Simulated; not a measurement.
CoO:
```cif
data_Co2O2
_chemical_formula_sum 'Co2 O2'
_space_group_name_H-M_alt 'P 1'
_space_group_IT_number 1
_cell_length_a 5.25710
_cell_length_b 5.25710
_cell_length_c 5.25710
_cell_angle_alpha 34.653
_cell_angle_beta 34.653
_cell_angle_gamma 34.653
loop_
_space_group_symop_operation_xyz
  'x, y, z'
loop_
_atom_site_label
_atom_site_type_symbol
_atom_site_fract_x
_atom_site_fract_y
_atom_site_fract_z
_atom_site_occupancy
Co1 Co 0.00353 0.00353 0.00353 1
Co2 Co 0.49738 0.49738 0.49738 1
O1 O 0.37227 0.37227 0.37227 1
O2 O 0.87683 0.87683 0.87683 1
```
The run started spin-polarised and ended ferrimagnetic, with a net moment of 0.37 μB per cell.

Relaxed with PBEsol.

Question: Which orbitals make up the states near the Fermi level in DFT-PBEsol with PAW potentials?

Answer: Within 0.5 eV of the Fermi level: Co 3d 80 %, O 2p 16 %. Projections are on Löwdin-orthogonalised atomic valence shells; empty p or d shells of many metals are not among them.

Question: Tabulate the density of states.

Answer: States/eV per cell of 4 atoms, in 0.25 eV bins, energy from the Fermi level.

| E (eV) | total | Co 3d | O 2p | Co 4s |
|---|---|---|---|---|
| -7.85 | 2.33 | 0.40 | 1.63 | 0.25 |
| -7.60 | 5.92 | 0.98 | 4.20 | 0.62 |
| -7.35 | 5.02 | 0.89 | 3.61 | 0.42 |
| -7.10 | 2.39 | 0.51 | 1.72 | 0.12 |
| -6.85 | 1.65 | 0.47 | 1.11 | 0.05 |
| -6.60 | 4.73 | 1.17 | 3.34 | 0.16 |
| -6.35 | 8.27 | 2.43 | 5.58 | 0.19 |
| -6.10 | 6.63 | 1.82 | 4.62 | 0.11 |
| -5.85 | 6.19 | 1.26 | 4.77 | 0.07 |
| -5.60 | 2.02 | 0.41 | 1.56 | 0.01 |
| -5.35 | 2.68 | 0.59 | 2.05 | 0.00 |
| -5.10 | 0.00 | 0.00 | 0.00 | 0.00 |
| -4.85 | 0.00 | 0.00 | 0.00 | 0.00 |
| -4.60 | 0.00 | 0.00 | 0.00 | 0.00 |
| -4.35 | 0.00 | 0.00 | 0.00 | 0.00 |
| -4.10 | 0.00 | 0.00 | 0.00 | 0.00 |
| -3.85 | 0.00 | 0.00 | 0.00 | 0.00 |
| -3.60 | 0.00 | 0.00 | 0.00 | 0.00 |
| -3.35 | 0.00 | 0.00 | 0.00 | 0.00 |
| -3.10 | 1.28 | 1.13 | 0.07 | 0.00 |
| -2.85 | 3.11 | 2.76 | 0.19 | 0.02 |
| -2.60 | 2.49 | 2.27 | 0.13 | 0.01 |
| -2.35 | 6.95 | 6.46 | 0.34 | 0.02 |
| -2.10 | 6.29 | 5.82 | 0.35 | 0.02 |
| -1.85 | 5.07 | 4.42 | 0.50 | 0.02 |
| -1.60 | 3.84 | 3.24 | 0.46 | 0.02 |
| -1.35 | 4.86 | 4.07 | 0.64 | 0.01 |
| -1.10 | 5.59 | 4.86 | 0.59 | 0.01 |
| -0.85 | 2.19 | 1.97 | 0.16 | 0.01 |
| -0.60 | 5.19 | 4.50 | 0.53 | 0.03 |
| -0.35 | 6.75 | 5.55 | 1.00 | 0.04 |
| -0.10 | 2.70 | 2.02 | 0.59 | 0.02 |
| 0.15 | 2.81 | 2.20 | 0.50 | 0.01 |
| 0.40 | 2.05 | 1.59 | 0.33 | 0.03 |
| 0.65 | 4.46 | 3.45 | 0.72 | 0.08 |
| 0.90 | 5.72 | 4.23 | 1.06 | 0.16 |
| 1.15 | 3.85 | 2.86 | 0.78 | 0.07 |
| 1.40 | 2.58 | 1.83 | 0.62 | 0.05 |
| 1.65 | 1.66 | 1.11 | 0.46 | 0.05 |
| 1.90 | 1.07 | 0.66 | 0.32 | 0.06 |
| 2.15 | 0.27 | 0.06 | 0.07 | 0.11 |
| 2.40 | 0.26 | 0.03 | 0.05 | 0.13 |
| 2.65 | 0.28 | 0.03 | 0.05 | 0.15 |
| 2.90 | 0.30 | 0.02 | 0.05 | 0.17 |
| 3.15 | 0.32 | 0.02 | 0.05 | 0.18 |
| 3.40 | 0.36 | 0.02 | 0.05 | 0.21 |
| 3.65 | 0.39 | 0.02 | 0.06 | 0.24 |
| 3.90 | 0.43 | 0.02 | 0.06 | 0.26 |
| 4.15 | 0.48 | 0.02 | 0.06 | 0.29 |
| 4.40 | 0.52 | 0.03 | 0.07 | 0.31 |
| 4.65 | 0.58 | 0.03 | 0.07 | 0.34 |

Space group R3m: a rhombohedrally distorted zinc-blende structure, with tetrahedral Co. The workflow started from a Materials Project entry (that database holds measured and hypothetical structures alike); the Crystallography Open Database copy checked does not list it. It is not the phase usual at ambient conditions (space group No. 225). The cell was relaxed with PBEsol under the symmetry of its start, as lowered by the spin order; its stability against distortions is not shown here. Spin order of the final state: weakly ferrimagnetic, with opposed and slightly unequal Co moments. The lowest of 5 collinear starts compared on coarse meshes (ties went to the first, and starts can fall back to one state) was antiferromagnetic; the net moment appeared only after that state was relaxed, and it is not a proven ground state. No Hubbard U is applied. The metallic result does not show that this phase is a true metal: semilocal functionals without U also miss the gap of rock-salt CoO, an insulator, and a wrong spin order can close a gap too.

Potentials: the later of the program's two PAW sets.
